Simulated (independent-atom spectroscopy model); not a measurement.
X-ray reflectivity of InSb / ZnSe / CuO / GaAs

Model calculation of the specular X-ray reflectivity by Parratt recursion with Névot-Croce roughness and Henke factors; no beam divergence or background; θ is the grazing angle of incidence, not 2θ. Photon energy 8047.8 eV; layers from the top.

```tsv
layer	density (g/cm³)	thickness (nm)	roughness of its top (nm)
InSb	5	54	0.84
ZnSe	4.62	48.3	0.93
CuO	6.24	7.04	1
GaAs	5.32	substrate	0.27
```

(θ (°), log₁₀ R): (0.060, -0.02), (0.070, -0.02), (0.080, -0.03), (0.090, -0.03), (0.100, -0.03), (0.110, -0.04), (0.120, -0.04), (0.130, -0.05), (0.140, -0.05), (0.150, -0.05), (0.160, -0.06), (0.170, -0.07), (0.180, -0.07), (0.190, -0.08), (0.200, -0.08), (0.210, -0.09), (0.220, -0.10), (0.230, -0.11), (0.240, -0.13), (0.250, -0.14), (0.260, -0.16), (0.270, -0.19), (0.280, -0.23), (0.290, -0.30), (0.300, -0.42), (0.310, -0.57), (0.320, -0.68), (0.330, -0.86), (0.340, -0.92), (0.350, -1.11), (0.360, -1.11), (0.370, -1.14), (0.380, -1.45), (0.390, -1.30), (0.400, -1.48), (0.410, -1.64), (0.420, -1.40), (0.430, -1.64), (0.440, -1.92), (0.450, -1.64), (0.460, -1.81), (0.470, -2.10), (0.480, -1.77), (0.490, -1.82), (0.500, -2.28), (0.510, -2.13), (0.520, -1.97), (0.530, -2.26), (0.540, -2.37), (0.550, -2.08)

The reflectivity stays below one half from 0.29° on. Away from its ends the grid shows 6 minima deeper than 0.02 in log₁₀ R, and log₁₀ R is -2.1 at 0.55°.
